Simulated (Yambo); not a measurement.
Yambo run on Zn2SeS (space group R3m, No. 160). The wavefunctions are PBE (stringent potentials; Quantum ESPRESSO, PseudoDojo norm-conserving, 104 Ry, no spin-orbit coupling) ones on a 4×4×4 mesh (35 occupied bands); a = 6.731 Å, b = 6.731 Å, c = 6.731 Å, α = 33.54°, β = 33.54°, γ = 33.54°.

Yambo input:

```
rim_cut
gw0
dyson
el_el_corr
HF_and_locXC
ppa
em1d
RandQpts= 1000000
RandGvec= 1 Ry
EXXRLvcs= 104 Ry
VXCRLvcs= 416 Ry
Chimod= "HARTREE"
% BndsRnXp
 18 | 251 |
%
NGsBlkXp= 7 Ry
% LongDrXp
 1.0 | 1.0 | 1.0 |
%
PPAPntXp= 27.2114 eV
% GbndRnge
 1 | 251 |
%
GTermKind= "BG"
DysSolver= "n"
ExtendOut
% QPkrange
 1 | 1 | 35 | 36 |
%
```

k points by index: 1 = Γ.

The o-*.qp file then holds:

```
#    K-point    Band    Eo [eV]    E [eV]    E-Eo [eV]    Vxc [eV]    Vnlxc [eV]    Sc|Eo [eV]    Sc|E [eV]    dSc/dw|Eo [eV]    Re(Z)    Im(Z)
#
    1    35    0.000000    -0.671741    -0.671741    -17.10637    -19.90842    1.962769    2.130309    -6.785902    0.800397    -0.001278
    1    36    1.554274    1.808338    0.254064    -12.03543    -8.020960    -3.702644    -3.760408    -6.184423    0.814813    -0.001220
```
(The two width columns are left out.) Convergence of these settings isn't established.

Geometry relaxed with PBEsol.

The structure is a Materials Project entry; no match was found in the copy of COD used, and its stability was not checked.
